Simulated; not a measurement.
PbS:
```
CELL_PARAMETERS angstrom
      0.00000     2.98401     2.98401
      2.98401     0.00000     2.98401
      2.98401     2.98401     0.00000
ATOMIC_POSITIONS crystal
  S  0.00000 0.00000 0.00000
  Pb 0.50000 0.50000 0.50000
```

Relaxed with HSE06. Special points in fractions of this cell's reciprocal vectors: Γ (0.000, 0.000, 0.000); X (0.500, 0.000, 0.500); U (0.625, 0.250, 0.625); K (0.375, 0.375, 0.750); L (0.500, 0.500, 0.500); W (0.500, 0.250, 0.750).

Task: List the band energies nearest the valence-band maximum at these points for DFT-HSE06 with PAW potentials.

Result: In eV from the valence-band maximum; about four levels below and three above (degenerate sets whole), none deeper than 8.9 eV; points with the same levels are listed once.

| k | below | above |
|---|---|---|
| Γ | -6.43 -2.44 -2.44 -2.44 | 6.00 6.00 6.00 |
| X | -7.66 -5.67 -3.79 -3.79 | 4.46 6.42 6.51 6.51 |
| U | -8.54 -5.22 -3.25 -2.68 | 3.96 4.82 5.85 |
| L | -2.04 -2.04 0.00 | 0.86 2.53 2.53 |
| W | -8.50 -4.84 -4.84 -1.17 | 2.78 5.41 5.41 |

Space group Fm-3m (rock salt). Symmetry was held in the HSE06 relaxation. The hybrid was solved on a coarse mesh, the path and, where they were found, the r²SCAN edge points; its band edges are the extreme levels among these. Scalar-relativistic: spin–orbit coupling is off unless named, which matters more the heavier the elements.

Potentials: the later of the program's two PAW sets.
